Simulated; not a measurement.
Geometry optimisation: input, command and trajectory.

```yaml
crystal:
  lattice:
    - [3.2519618016, 0.0, 0.0]
    - [-1.6259809009, 2.8162815324, 0.0]
    - [0.0, 0.0, 5.2279975859]
  atoms:
    - { symbol: Cr, position: [0.0, 0.0, 0.25], spin: 0.6 }
    - { symbol: Cr, position: [0.0, 0.0, 0.75], spin: 0.6 }
    - { symbol: B, position: [0.3333333333, 0.6666666667, 0.45] }
    - { symbol: B, position: [0.6666666667, 0.3333333333, 0.95] }
    - { symbol: B, position: [0.3333333333, 0.6666666667, 0.05] }
    - { symbol: B, position: [0.6666666667, 0.3333333333, 0.55] }
basis:
  ecutwfc: 420
kpoints:
  mp_grid: { grid: [6, 6, 4] }
hamiltonian:
  xc: pbe
scf:
  occupations: { method: gaussian, width: 0.1 }
  lower_state_search: "off"
output:
  forces: true
  stress: true
  eigenvalues: true
  populations: true
magnetization:
  spin_polarized: true
relax:
  adjacent_minimum: "off"
  f_tol: 0.04
  max_steps: 70
  cell: { stress_tol: 0.4 }
```

```bash
dft run input.yaml --threads 1 --pin off --max-ram 2560MiB --backend cpu --events-out ev --progress --plain --runs-dir out
```

The calculation used an electronic-structure code, DFT PBE, scalar-relativistic, plane waves, PAW.

Of 10 frames 9 are shown, positions in Å and forces in eV/Å; the SCF threshold varies from step to step. Steps run on the plane waves of an earlier cell, with a Pulay correction in the pressure. The basis is chosen afresh for the last frame, the zero of the energies, and at times for earlier ones too; energy and pressure step there, also at an unchanged geometry.

```xyz
6
Lattice="3.2520 0.0000 0.0000 -1.6260 2.8163 0.0000 0.0000 0.0000 5.2280" Properties=species:S:1:pos:R:3:forces:R:3 pbc="T T T" step=1 free_energy_over_end_meV_per_atom=318.27 pressure_GPa=-14.47
Cr    0.0000    0.0000    1.3070    0.0000    0.0000    0.0000
Cr    0.0000    0.0000    3.9210    0.0000    0.0000    0.0000
B     0.0000    1.8775    2.3526    0.0000    0.0000    1.0982
B     1.6260    0.9388    4.9666    0.0000    0.0000    1.0982
B     0.0000    1.8775    0.2614    0.0000    0.0000   -1.0982
B     1.6260    0.9388    2.8754    0.0000    0.0000   -1.0982
6
Lattice="3.1648 0.0000 0.0000 -1.5824 2.7408 0.0000 0.0000 0.0000 5.3368" Properties=species:S:1:pos:R:3:forces:R:3 pbc="T T T" step=2 free_energy_over_end_meV_per_atom=234.77 pressure_GPa=-7.53
Cr    0.0000    0.0000    1.3342    0.0000    0.0000    0.0000
Cr    0.0000    0.0000    4.0026    0.0000    0.0000    0.0000
B     0.0000    1.8272    2.4266    0.0000    0.0000    1.3661
B     1.5824    0.9136    5.0950    0.0000    0.0000    1.3661
B     0.0000    1.8272    0.2417    0.0000    0.0000   -1.3661
B     1.5824    0.9136    2.9101    0.0000    0.0000   -1.3661
6
Lattice="3.0067 0.0000 0.0000 -1.5033 2.6038 0.0000 0.0000 0.0000 5.5817" Properties=species:S:1:pos:R:3:forces:R:3 pbc="T T T" step=3 free_energy_over_end_meV_per_atom=77.24 pressure_GPa=8.28
Cr    0.0000    0.0000    1.3954    0.0000    0.0000    0.0000
Cr    0.0000    0.0000    4.1863    0.0000    0.0000    0.0000
B     0.0000    1.7359    2.6450    0.0000    0.0000    1.1647
B     1.5033    0.8679    5.4359    0.0000    0.0000    1.1647
B     0.0000    1.7359    0.1458    0.0000    0.0000   -1.1647
B     1.5033    0.8679    2.9367    0.0000    0.0000   -1.1647
6
Lattice="2.8898 0.0000 0.0000 -1.4449 2.5027 0.0000 0.0000 0.0000 5.8130" Properties=species:S:1:pos:R:3:forces:R:3 pbc="T T T" step=4 free_energy_over_end_meV_per_atom=45.21 pressure_GPa=24.26
Cr    0.0000    0.0000    1.4532    0.0000    0.0000    0.0000
Cr    0.0000    0.0000    4.3597    0.0000    0.0000    0.0000
B     0.0000    1.6684    2.9435    0.0000    0.0000   -0.3387
B     1.4449    0.8342    5.8500    0.0000    0.0000   -0.3387
B     0.0000    1.6684   -0.0371    0.0000    0.0000    0.3387
B     1.4449    0.8342    2.8694    0.0000    0.0000    0.3387
6
Lattice="2.9993 0.0000 0.0000 -1.4997 2.5975 0.0000 0.0000 0.0000 5.9273" Properties=species:S:1:pos:R:3:forces:R:3 pbc="T T T" step=5 free_energy_over_end_meV_per_atom=7.37 pressure_GPa=-7.60
Cr    0.0000    0.0000    1.4818    0.0000    0.0000    0.0000
Cr    0.0000    0.0000    4.4455    0.0000    0.0000    0.0000
B     0.0000    1.7317    2.9625    0.0000    0.0000    0.0093
B     1.4997    0.8658    5.9262    0.0000    0.0000    0.0093
B     0.0000    1.7317    0.0011    0.0000    0.0000   -0.0093
B     1.4997    0.8658    2.9648    0.0000    0.0000   -0.0093
6
Lattice="2.9858 0.0000 0.0000 -1.4929 2.5858 0.0000 0.0000 0.0000 5.8010" Properties=species:S:1:pos:R:3:forces:R:3 pbc="T T T" step=6 free_energy_over_end_meV_per_atom=2.38 pressure_GPa=0.65
Cr    0.0000    0.0000    1.4502    0.0000    0.0000    0.0000
Cr    0.0000    0.0000    4.3507    0.0000    0.0000    0.0000
B     0.0000    1.7239    2.9004    0.0000    0.0000    0.0007
B     1.4929    0.8619    5.8009    0.0000    0.0000    0.0007
B     0.0000    1.7239    0.0001    0.0000    0.0000   -0.0007
B     1.4929    0.8619    2.9006    0.0000    0.0000   -0.0007
6
Lattice="2.9790 0.0000 0.0000 -1.4895 2.5799 0.0000 0.0000 0.0000 5.8449" Properties=species:S:1:pos:R:3:forces:R:3 pbc="T T T" step=7 free_energy_over_end_meV_per_atom=1.92 pressure_GPa=0.12
Cr    0.0000    0.0000    1.4612    0.0000    0.0000    0.0000
Cr    0.0000    0.0000    4.3837    0.0000    0.0000    0.0000
B     0.0000    1.7199    2.9224    0.0000    0.0000    0.0005
B     1.4895    0.8600    5.8448    0.0000    0.0000    0.0005
B     0.0000    1.7199    0.0001    0.0000    0.0000   -0.0005
B     1.4895    0.8600    2.9225    0.0000    0.0000   -0.0005
6
Lattice="2.9790 0.0000 0.0000 -1.4895 2.5799 0.0000 0.0000 0.0000 5.8449" Properties=species:S:1:pos:R:3:forces:R:3 pbc="T T T" step=8 free_energy_over_end_meV_per_atom=0.11 pressure_GPa=0.51
Cr    0.0000    0.0000    1.4612    0.0000    0.0000    0.0000
Cr    0.0000    0.0000    4.3837    0.0000    0.0000    0.0000
B     0.0000    1.7199    2.9224    0.0000    0.0000    0.0005
B     1.4895    0.8600    5.8448    0.0000    0.0000    0.0005
B     0.0000    1.7199    0.0001    0.0000    0.0000   -0.0005
B     1.4895    0.8600    2.9225    0.0000    0.0000   -0.0005
6
Lattice="2.9774 0.0000 0.0000 -1.4887 2.5785 0.0000 0.0000 0.0000 5.8635" Properties=species:S:1:pos:R:3:forces:R:3 pbc="T T T" step=10 free_energy_over_end_meV_per_atom=0.00 pressure_GPa=0.04
Cr    0.0000    0.0000    1.4659    0.0000    0.0000    0.0000
Cr    0.0000    0.0000    4.3976    0.0000    0.0000    0.0000
B     0.0000    1.7190    2.9316    0.0000    0.0000    0.0011
B     1.4887    0.8595    5.8634    0.0000    0.0000    0.0011
B     0.0000    1.7190    0.0001    0.0000    0.0000   -0.0011
B     1.4887    0.8595    2.9319    0.0000    0.0000   -0.0011
```

The start puts this composition into another compound's structure type, which needn't suit it. At the end the space group is P6/mmm (tolerance 0.05 Å).

It took 25 s on 1 thread of Intel(R) Xeon(R) 6975P-C (Granite Rapids), with other jobs on the host, peak memory 0.4 GiB.

The k mesh is coarse. Only parallel moments were tried here.